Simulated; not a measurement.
A starting guess for SiMo₃:

```xyz
4
Lattice="0.0000 3.3416 3.3416 3.3416 0.0000 3.3416 3.3416 3.3416 0.0000" Properties=species:S:1:pos:R:3 pbc="T T T"
Si     0.0000     0.0000     0.0000
Mo     3.3416     3.3416     3.3416
Mo     1.6708     1.6708     1.6708
Mo     5.0124     5.0124     5.0124
```

Problem. What pressure does PBE in a plane-wave PAW code find here?

Solution. -33.0 GPa.

Problem. Cell and atoms are relaxed under the start's symmetry. What changes?

Solution. The volume shrinks by 20.2 % and the energy changes by -477 meV/atom; space group Fm-3m. Structure at the end of this first relaxation, on a coarse k-mesh:
```xyz
4
Lattice="0.0000 3.0988 3.0988 3.0988 0.0000 3.0988 3.0988 3.0988 0.0000" Properties=species:S:1:pos:R:3 pbc="T T T"
Si     0.0000     0.0000     0.0000
Mo     3.0988     3.0988     3.0988
Mo     1.5494     1.5494     1.5494
Mo     4.6482     4.6482     4.6482
```

The cell is a constructed one: a structure type filled with these elements; neither database checked (COD, Materials Project) lists it. COD files the formula under space group No. 223, so this cell is another polymorph or a model. Its standing as an ambient phase is unchecked. The cell was relaxed with PBE under the symmetry of its start; its stability against distortions is not shown here. No spin polarisation was allowed.

Potentials: the later of the program's two PAW sets.
